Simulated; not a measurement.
Co$_{2}$WTe$_{4}$:
```
Co2WTe4
1.0
    5.67217     0.00000     0.00000
    0.00000     5.67217     0.00000
    0.00000     0.00000    32.00000
W Co Te
1 2 4
Direct
  0.00000   0.00000   0.50000
  0.50000   0.00000   0.50000
  0.00000   0.50000   0.50000
  0.74099   0.74099   0.54820
  0.25901   0.25901   0.54820
  0.74099   0.25901   0.45180
  0.25901   0.74099   0.45180
```
The run is spin-polarised; directions of the spins, atom by atom: 0 ↑ ↓ 0 0 0 0.
The layer is periodic in x and y and isolated along z.

Relaxed with PBE.

Task: All from DFT-PBE with PAW potentials, unless another level is named. Give the electronic character.

Result: metallic.

Task: Give the work function.

Result: 4.33 eV.

Space group P-42m (Cu2WS4-type). The layer was typed in or built on a layer type; whether it exists free-standing was not checked. Symmetry was held in the PBE relaxation, as lowered by the spin order; its stability against distortions is not shown here. The final state is antiferromagnetic; magnetic orders were compared on coarse meshes only, so it is not a proven ground state. The program gave a warning on the electronic state, which may not be the lowest. No Hubbard U is applied. Spin–orbit coupling is left out wherever it is not named.

Potentials: the later of the program's two PAW sets.
